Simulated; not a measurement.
Here is the system:

Ta2GeN:
```cif
data_Ge2N2Ta4
_chemical_formula_sum 'Ge2 Ta4 N2'
_space_group_name_H-M_alt 'P63/mmc'
_space_group_IT_number 194
_space_group_name_Hall '-P 6c 2c'
_cell_length_a 3.22611
_cell_length_b 3.22611
_cell_length_c 12.16633
_cell_angle_alpha 90.000
_cell_angle_beta 90.000
_cell_angle_gamma 120.000
loop_
_atom_site_label
_atom_site_type_symbol
_atom_site_symmetry_multiplicity
_atom_site_Wyckoff_symbol
_atom_site_fract_x
_atom_site_fract_y
_atom_site_fract_z
_atom_site_occupancy
Ge1 Ge 2 d 0.66667 0.33333 0.25000 1
Ta1 Ta 4 f 0.33333 0.66667 0.09162 1
N1 N 2 a 0.00000 0.00000 0.00000 1
```

This is the PBEsol-relaxed structure.

All from the unnamed program at the PBEsol level (PAW), unless another level is named. Estimate the electronic character.

metallic (no gap).

What about the density of states at the Fermi level?

0.36 states/eV per atom (mean over ±0.08 eV).

What about the formation energy from the elements (no fitted shifts)?

-0.66 eV/atom.

Predict the gap with spin–orbit coupling.

none (metallic).

Space group P6_3/mmc. The start of the workflow was typed in or built on a structure type; neither database checked (COD, Materials Project) lists it. Its standing as an ambient phase is unchecked. The cell was relaxed with PBEsol under the symmetry of its start; its stability against distortions is not shown here. The run is not spin-polarised. The references are the lowest solids computed at this level, not always the standard phases (solids in place of the gases). Scalar-relativistic: spin–orbit coupling is off unless named, which matters more the heavier the elements.

Potentials: the earlier of the program's two PAW sets. The files were generated under PBE; for other functionals the program regenerates the frozen cores, and for LDA and PBEsol the local potential too.
